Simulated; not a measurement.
An input:

Input:
```yaml
crystal:
  lattice:
    - [4.0733850177, 0.0, 0.0]
    - [0.0, 4.0733850177, 0.0]
    - [0.0, 0.0, 4.1633328033]
  atoms:
    - { symbol: Sr, position: [0.5, 0.5, 0.5562658987] }
    - { symbol: Zr, position: [0.0, 0.0, 0.0055462543] }
    - { symbol: O, position: [0.0, 0.0, 0.4834173233] }
    - { symbol: O, position: [0.5, 0.0, 0.9493852619] }
    - { symbol: O, position: [0.0, 0.5, 0.9493852619] }
kpoints:
  mp_grid: { grid: [7, 7, 7] }
  band_path:
    path:
      - [[0.0, 0.0, 0.0], [0.0, 0.5, 0.0], [0.5, 0.5, 0.0], [0.0, 0.0, 0.0], [0.0, 0.0, 0.5], [0.0, 0.5, 0.5], [0.5, 0.5, 0.5], [0.0, 0.0, 0.5]]  # Γ-X-M-Γ-Z-R-A-Z
      - [[0.0, 0.5, 0.0], [0.0, 0.5, 0.5]]  # X-R
      - [[0.5, 0.5, 0.0], [0.5, 0.5, 0.5]]  # M-A
      - [VBM, CBM]
    npoints: 12
basis: { xc_grid: 2 }
hamiltonian:
  xc: lda
  pseudopotentials: { kind: paw }
scf:
  n_extra_bands: 10
  convergence: { dr2_threshold: 0.0000000001 }
  occupations: { method: fixed }
checkpoint: { write: static.run }
output:
  forces: true
  stress: true
  eigenvalues: true
  cutoff_correction: 700 eV
  dos:
    e_range: [-15.0, 12.0]
    de: 0.05
    nscf_kmesh: { grid: [10, 10, 10] }
    projected: { site_lists: { cell: [O, Sr, Zr] } }
```

How many symmetry operations and irreducible k-points will the run report?

8 operations, 40 of 343 k-points.

With a cutoff of 420 eV, how many plane waves at Γ?

1357.

It took very roughly 60 core-seconds on shared server cores.

Space group P4mm. The workflow started from a Materials Project entry (that database holds measured and hypothetical structures alike); the Crystallography Open Database copy checked does not list it. COD files the formula under space group No. 62, 63, 221, so this cell is another polymorph or a model. Its standing as an ambient phase is unchecked. The cell was relaxed with LDA under the symmetry of its start. At this level the phase is dynamically unstable (imaginary phonons). No spin polarisation was allowed.

Potentials: the later of the program's two PAW sets.

The program is a plane-wave DFT code.
